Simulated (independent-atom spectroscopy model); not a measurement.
Ca₃SiO₅: photoelectron survey

Material: Ca₃SiO₅, density 3.002 g/cm³ (from a DFT-relaxed cell). Simulated without chemical shifts from Dirac-Slater cross sections, dipole angular factors and TPP-2M paths; analyser transmission is flat. The TPP-2M gap parameter is set to 0, which shortens the paths if the solid is an insulator. At this photon energy non-dipole terms are ignored and TPP-2M is extrapolated. Listed are full shells bound by more than 14 eV, with kinetic energy above 150 eV and area above 1 % of the strongest (a doublet is listed only if both partners pass the cuts on binding and kinetic energy, and then whole if its stronger partner passes 1 %); Auger lines and the 2s levels of N, O and F are left out, and shallow levels are bands in real solids.

Conditions: photon energy 9251.7 eV, 90° between source and analyser.

```tsv
binding energy (eV)	assignment	relative intensity
44.3	Ca 3s	1.5
346.2	Ca 2p3/2	1.8
349.7	Ca 2p1/2	0.97
438.4	Ca 2s	10.9
532.0	O 1s	6.6
1839.0	Si 1s	11.7
4038.5	Ca 1s	100.0
```

Problem. How do the shares of the listed intensity compare with the atomic fractions?

Solution. Ca: 86.3 % of the intensity, 33.3 % of the atoms; Si: 8.7 % of the intensity, 11.1 % of the atoms; O: 4.9 % of the intensity, 55.6 % of the atoms. Subshell cross sections and mean free paths differ from peak to peak.
